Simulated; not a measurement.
Cs:
```cif
data_Cs
_chemical_formula_sum 'Cs1'
_space_group_name_H-M_alt 'P 1'
_space_group_IT_number 1
_cell_length_a 5.15765
_cell_length_b 5.15765
_cell_length_c 5.15765
_cell_angle_alpha 60.000
_cell_angle_beta 60.000
_cell_angle_gamma 60.000
loop_
_space_group_symop_operation_xyz
  'x, y, z'
loop_
_atom_site_label
_atom_site_type_symbol
_atom_site_fract_x
_atom_site_fract_y
_atom_site_fract_z
_atom_site_occupancy
Cs1 Cs 0.00000 0.00000 0.00000 1
```

Relaxed with the unnamed program at the LDA level (PAW). Indices refer to the conventional cell of Fm-3m, a = 7.2940 Å, b = 7.2940 Å, c = 7.2940 Å, α = 90.00°, β = 90.00°, γ = 90.00°.

Q: Simulate the powder diffraction pattern (Cu Kα, λ = 1.54184 Å; lines above 1 %) up to 2θ = 90°.

A: Simulated powder pattern, Cu Kα, λ = 1.54184 Å (kinematic, ideal powder, no thermal factors, no anomalous dispersion; the 30 strongest lines at most, above 1 %, up to 2θ = 90°):

```tsv
2θ (°)	d (Å)	I/Imax (%)	hkl
21.10	4.211	100	(111)
24.41	3.647	53	(200)
34.79	2.579	42	(220)
41.04	2.199	52	(311)
42.95	2.106	15	(222)
50.02	1.824	7.3	(400)
54.86	1.673	22	(331)
56.42	1.631	20	(420)
62.37	1.489	15	(422)
66.62	1.404	16	(511)+(333)
73.44	1.289	4.7	(440)
77.41	1.233	16	(531)
78.71	1.216	9.7	(442)+(600)
83.90	1.153	6.7	(620)
87.75	1.112	6.1	(533)
89.03	1.100	6.0	(622)
```

The first step of the workflow began from a Materials Project structure, measured or hypothetical; the Crystallography Open Database files this formula in space group No. 225, but the cells were not matched. It is not the phase usual at ambient conditions (space group No. 229). Symmetry was held in the LDA relaxation; its stability against distortions is not shown here. Scalar-relativistic: spin–orbit coupling is off unless named, which matters more the heavier the elements.

Potentials: the earlier of the program's two PAW sets. The files were generated under PBE; for other functionals the program regenerates the frozen cores, and for LDA and PBEsol the local potential too.
